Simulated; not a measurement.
Polymorphs of HfC, each relaxed with DFT-r²SCAN with PAW potentials:

A: zinc blende (F-43m), a = b = c = 5.0267 Å, α = β = γ = 90.00°

B: NbO type (Pm-3m, three formula units per cell), a = b = c = 4.550 Å, α = β = γ = 90.00°

C: hexagonal BN type, flat HfC layers with Hf above C (P6_3/mmc), a = b = 3.840 Å, c = 4.628 Å, α = β = 90.00°, γ = 120.00°

D: rock salt (Fm-3m), a = b = c = 4.641 Å, α = β = γ = 90.00°

E: WC type (P-6m2), a = 3.2266 Å, b = 3.2266 Å, c = 2.9016 Å, α = 90.00°, β = 90.00°, γ = 120.00°

### Question
Order them by energy per atom at 0 K (lowest first) at the level r²SCAN.

### Answer
D (+0 meV/atom), C (+253 meV/atom), A (+629 meV/atom), E (+807 meV/atom), B (+1563 meV/atom)

### Question
Give each one's gap.

### Answer
A 0.57 eV; B no gap; C no gap; D no gap; E no gap.

Built on a structure type that need not be the filed one of that space group: C. Typed or built starts, not in the databases checked: A; B; E. Not the usual ambient phase: A; B; C; E. All cells were relaxed under the symmetry of their starts (and spin orders); stability against distortions was not tested throughout. Named crystals with no word on spin ran without spin polarisation. Scalar-relativistic: spin–orbit coupling is off unless named, which matters more the heavier the elements.

Energies hold the estimated change up to a 700 eV cutoff; steps of a few meV lie near the error of the meshes.

Potentials: the earlier of the program's two PAW sets. The files were generated under PBE; for other functionals the program regenerates the frozen cores, and for LDA and PBEsol the local potential too.
